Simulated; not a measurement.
CdTe (wurtzite, P6_3mc) at seven volumes, the unnamed program at the PBEsol level (PAW), shape and atoms relaxed to 0.05 GPa and 0.01 eV/Å. Within these tolerances the five middle volumes kept the equilibrium c/a and fractional coordinates; only the smallest and largest cells changed shape. One row is withheld.

```tsv
V (Å³/atom)	P (GPa)	gap on the k-mesh (eV)
31.106	4.85	0.97
32.131	2.95	0.88
33.157	1.35	0.78
34.182	0.00	0.69
35.208	-1.13	0.60
36.233	-2.08	0.51
37.259	?	?
```

Problem. Fit the shown pressures and predict the withheld one.

Solution. P = (3/2)B₀(x^(7/2) − x^(5/2))[1 + (3/4)(B′ − 4)(x − 1)] with x = (V₀/V)^(2/3). Least squares on the six rows gives V₀ = 34.185 Å³/atom, B₀ = 41.1 GPa, B′ = 4.75. At V = 37.259, x = 0.9442 and P = -2.89 GPa. The run itself gave -2.88 GPa.

Problem. Do the same for the gap.

Solution. A parabola in y = ln(V/V₀) gives E_g = 0.69 + (-3.1)y + (-1)y² eV; at y = 0.0861 that is 0.42 eV. The run gave 0.44 eV. The withheld cell also changed its shape, unlike most of the fitted ones, so this small difference can't be put down to volume alone.

The workflow started from a Materials Project entry (that database holds measured and hypothetical structures alike); the Crystallography Open Database copy checked does not list it. It is not the phase usual at ambient conditions (space group No. 216). Symmetry was held in the PBEsol relaxation; whether a distortion lowers the energy is not shown. Spin–orbit coupling is left out wherever it is not named.

Potentials: the earlier of the program's two PAW sets. The files were generated under PBE; for other functionals the program regenerates the frozen cores, and for LDA and PBEsol the local potential too.
